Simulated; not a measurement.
Two runs on TiB2

Structure from Materials Project entry mp-1145 (possibly hypothetical), not relaxed further.

First run: DFT, PBEsol, PAW with the program's default frozen-core files, scalar-relativistic.

Command: `dft run input.yaml --threads 1 --pin off --max-ram 4096MiB --backend cpu --events-out ev --progress --plain --runs-dir out` The run took 23 s on 1 thread of Arm Neoverse V1, on a shared host.

```yaml
crystal:
  lattice:
    - [3.0259273119, 0.0, 0.0]
    - [-1.5129636559, 2.6205299221, 0.0]
    - [0.0, 0.0, 3.22876771]
  atoms:
    - { symbol: Ti, position: [0.0, 0.0, 0.0] }
    - { symbol: B, position: [0.3333333333, 0.6666666667, 0.5] }
    - { symbol: B, position: [0.6666666667, 0.3333333333, 0.5] }
kpoints:
  mp_grid: { grid: [12, 12, 10] }
  band_path:
    path:
      - [0.0, 0.0, 0.0]
      - [0.5, 0.0, 0.0]
      - [0.3333333333, 0.3333333333, 0.0]
      - [0.0, 0.0, 0.0]
      - [0.0, 0.0, 0.5]
      - [0.5, 0.0, 0.5]
      - [0.3333333333, 0.3333333333, 0.5]
      - [0.0, 0.0, 0.5]
      - [0.5, 0.0, 0.5]
    npoints: 14
scf:
  occupations: { method: fermi_dirac, width: 0.03 }
hamiltonian:
  xc: pbesol
  pseudopotentials: { kind: paw }
output:
  forces: true
  stress: true
  eigenvalues: true
  efg: { contact_densities: true }
  populations: true
  bader: true
  dos: { projected: true, de: 0.2, e_range: [-14, 8] }
  write_density: true
  write_potential: true
  elf: true
  volumetric_format: npy
```

Result: converged; pressure -4.58 GPa; no gap on the k mesh; 6 SCF iterations.

The input is then changed:

```diff
@@ -9,5 +9,5 @@
     - { symbol: B, position: [0.6666666667, 0.3333333333, 0.5] }
 kpoints:
-  mp_grid: { grid: [12, 12, 10] }
+  mp_grid: { grid: [4, 4, 3] }
   band_path:
     path:
@@ -24,4 +24,5 @@
 scf:
   occupations: { method: fermi_dirac, width: 0.03 }
+  mixing: { preconditioner: kerker }
 hamiltonian:
   xc: pbesol
@@ -33,6 +34,4 @@
   efg: { contact_densities: true }
   populations: true
-  bader: true
-  dos: { projected: true, de: 0.2, e_range: [-14, 8] }
   write_density: true
   write_potential: true
```

Predict the outcome of the changed run.

It converged; energy at zero smearing +15.5 meV/atom from the first run; pressure -4.21 GPa; no gap on the k mesh; 6 SCF iterations.
